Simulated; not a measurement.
Ca3PN (anti-perovskite), relaxed with r²SCAN (plane waves, PAW): a = b = c = 4.6993 Å, α = β = γ = 90.00°.

| Quantity | Value |
|---|---|
| gap (eV) | 1.14 |
| ΔH_f (eV/atom) | -1.22 |

Problem. The same phase is relaxed and computed with PBE in the same code. What are the cell and these values now?

Solution. a = b = c = 4.7188 Å, α = β = γ = 90.00°.

- gap (eV) = 0.82
- ΔH_f (eV/atom) = -1.03

Standing as an ambient phase not checked: Ca3PN, anti-perovskite. All cells were relaxed under the symmetry of their starts (and spin orders); stability against distortions was not tested throughout.

Potentials: the later of the program's two PAW sets.

The program is a plane-wave DFT code.

Formation energies count from the lowest solids of the elements computed at the same level, not from gases.
